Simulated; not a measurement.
A starting guess for MoW:

```
CELL_PARAMETERS angstrom
      4.53122     0.00000     0.00000
      0.00000     2.99926     0.00000
      0.00000     0.00000     4.62536
ATOMIC_POSITIONS crystal
  Mo 0.25000 0.00000 0.81200
  Mo 0.75000 0.00000 0.18800
  W  0.25000 0.50000 0.31300
  W  0.75000 0.50000 0.68700
```

What pressure and largest force component does PBEsol in a plane-wave PAW code find here?

-0.1 GPa and 1.37 eV/Å.

Cell and atoms are relaxed under the start's symmetry. What changes?

The volume shrinks by 1.3 % and the energy changes by -410 meV/atom; space group P4/mmm (from Pmma), very nearly the cubic CsCl type (Pm-3m). Structure at the end of this first relaxation, on a coarse k-mesh:
```
CELL_PARAMETERS angstrom
      4.44270     0.00000     0.00000
      0.00000     3.14338     0.00000
      0.00000     0.00000     4.44270
ATOMIC_POSITIONS crystal
  Mo 0.25000 0.00000 0.75000
  Mo 0.75000 0.00000 0.25000
  W  0.25000 0.50000 0.25000
  W  0.75000 0.50000 0.75000
```

The start of the workflow was typed in or built on a structure type; neither database checked (COD, Materials Project) lists it. Whether it is the stable phase at ambient conditions was not checked. The cell was relaxed with PBEsol under the symmetry of its start; its stability against distortions is not shown here. No spin polarisation was allowed. Scalar-relativistic: spin–orbit coupling is off unless named, which matters more the heavier the elements.

Potentials: the later of the program's two PAW sets.
